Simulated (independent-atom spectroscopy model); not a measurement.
k-ratios are calculated against notional pure-element standards by Monte Carlo with 8000 tracks; absorption is included, secondary fluorescence is not, and H to Be give no line.

Q: At 15 keV and take-off angle 52.5° a compound of density 7.6 g/cm³ gives the k-ratios Pb Mα 0.824, S Kα 0.158. It holds only these elements. What is its simplest formula?

A: The composition follows by iterating the matrix correction: PbS, with mass fractions Pb 86.6 %, S 13.4 %. The matrix corrections, mass fraction over k-ratio, are Pb 1.05, S 0.85; the escaping fractions of the generated X-rays are Pb 0.84, S 0.83.

Run: 0.56 s of CPU time on 1 thread of Intel(R) Xeon(R) Processor @ 2.60GHz (shared host), peak memory 0.87 GiB. The time includes the standards where they had not yet been cached.
